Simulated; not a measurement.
Question: NbP in space group I4_1md (No. 109; Nb on 4a, P on 4a) is relaxed with PBE in a plane-wave PAW code. What lattice parameters of the conventional cell result?

Answer: a = 3.347 Å, c = 11.427 Å.

Question: Give the free coordinates with the occupied sites.

Answer: In one choice of origin and axes:

```json
[
 {"atom": "Nb", "site": "4a", "symmetry": "2mm.", "x": "0.0000", "y": "0.5000", "z": "0.0000"},
 {"atom": "P", "site": "4a", "symmetry": "2mm.", "x": "0.0000", "y": "0.0000", "z": "0.3326"}
]
```

Question: Is it a metal or does it have a gap at this level?

Answer: No gap at this level.

The cell was relaxed with PBE under the symmetry of its start. The run is not spin-polarised. A small band overlap can be real or an error of a semilocal functional. Spin–orbit coupling is left out wherever it is not named.

Potentials: the earlier of the program's two PAW sets.
